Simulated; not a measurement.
Values for one crystal, relaxed and computed with DFT-PBE+D3(BJ) with PAW potentials; other levels are named.

| Quantity | Result |
|---|---|
| Volume per atom | 37.77 Å³ |
| Electronic character | metallic (no gap) |
| Pressure derivative B′ | 6.0 |
| Bulk modulus (Birch–Murnaghan fit) | 10.9 GPa |
| Gap with spin–orbit coupling | none (metallic) |
| Formation energy from the elements (no fitted shifts) | 0.23 eV/atom |
| Density of states at the Fermi level | 0.50 states/eV per atom (mean over ±0.08 eV) |

### Question
Which of these materials gives this?
A. Te2Pt, P-3m1 (Te on 2d, Pt on 1a)
B. CdTe, rock salt
C. CuI2, P4/mmm (Cu on 1a, I on 2f)
D. SnO, P4/nmm (Sn on 2c, O on 2a)

### Answer
C, CuI2, P4/mmm (Cu on 1a, I on 2f)

The workflow started from a Materials Project entry (that database holds measured and hypothetical structures alike); the Crystallography Open Database copy checked does not list it. Its standing as an ambient phase is unchecked. The cell was relaxed with PBE+D3(BJ) under the symmetry of its start; whether a distortion lowers the energy is not shown. The run is not spin-polarised. Its formation energy is positive at this level, so the cell may be metastable or incomplete. With an odd number of electrons in the cell and no spin polarisation, the count alone makes it a metal. The references are the lowest solids computed at this level, not always the standard phases. Spin–orbit coupling is left out wherever it is not named.

Potentials: the later of the program's two PAW sets.
